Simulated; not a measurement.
With r²SCAN in a plane-wave PAW code, Ti3AlB in the anti-perovskite structure (Pm-3m) relaxes to a = 4.257 Å. Al has 12 nearest neighbours from 3.01 Å (cuboctahedral); B has 6 nearest neighbours from 2.13 Å (octahedral). Its formation energy from the elements is -0.44 eV/atom, with no fitted shifts.

Electronic character: metallic (no gap).

An equation-of-state fit gives a bulk modulus of 137 GPa. The relaxed-ion elastic constants in GPa are C11 = 327, C12 = 42.2, C44 = 88.8. The elastic constants imply a Debye temperature near 691 K. Bader charges are Al -1.30, Ti +1.24, B -2.42 e.

The start of the workflow was typed in or built on a structure type; neither database checked (COD, Materials Project) lists it. Whether it is the stable phase at ambient conditions was not checked. The r²SCAN relaxation kept the symmetry of its start; its stability against distortions is not shown here. The run is not spin-polarised. As this level gives no gap, shear constants depend on the k-mesh and smearing (Fermi–Dirac, 0.1 eV here). The references are the lowest solids computed at this level, not always the standard phases.

Potentials: the earlier of the program's two PAW sets. The files were generated under PBE; for other functionals the program regenerates the frozen cores, and for LDA and PBEsol the local potential too.
